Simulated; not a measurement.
How the vibrations of SbAs change with volume

Theory: DFT LDA, scalar-relativistic, plane waves, PAW. Settings: 420 eV plane-wave cutoff, Γ-centred 12×12×12 mesh, Fermi-Dirac smearing of 0.15 eV. No spin polarisation. Phonons by linear response, acoustic sum rule imposed.

Relaxed structure:
```
Sb As
1.0
     2.02498    1.16912    3.30635
    -2.02498    1.16912    3.30635
     0.00000   -2.33825    3.30635
Sb As
1 1
Direct
  0.50000 0.50000 0.50000
  0.00000 0.00000 0.00000
```

In a metal, frequencies depend on the k mesh and the smearing, soft modes most.

Cells at 0.98 and 1.02 times the equilibrium volume were relaxed in shape and atoms as far as symmetry leaves them free; γ = −d ln ν / d ln V, modes matched by rank.

(1) Give the optical frequencies at Γ (cm⁻¹) at the three volumes and the mode Grüneisen parameters.

(2) What pressures hold the two strained cells, and what bulk modulus follows?

## Answers

(1)
| 0.98 V | V | 1.02 V | γ | degeneracy |
| --- | --- | --- | --- | --- |
| 112i | 122i | 130i | – | 3 |

i marks imaginary modes: the cell is unstable against these displacements at all three volumes, and γ isn't given for them.

(2) 1.66 GPa at 0.98 V and -1.48 GPa at 1.02 V, so B = −dP/d ln V ≈ 78 GPa.

Wall times, where recorded: LDA fixed-volume relaxation (2 runs, 2 atoms), 22 to 23 s each; LDA cell relaxation (2 atoms), 40 s; LDA phonon run (3 runs), 3.5 to 3.6 min each. They ran on one thread of Arm Neoverse V1. The times give a sense of scale, and aren't a controlled comparison. The hosts were shared, so the times are rough. The program was a development build.
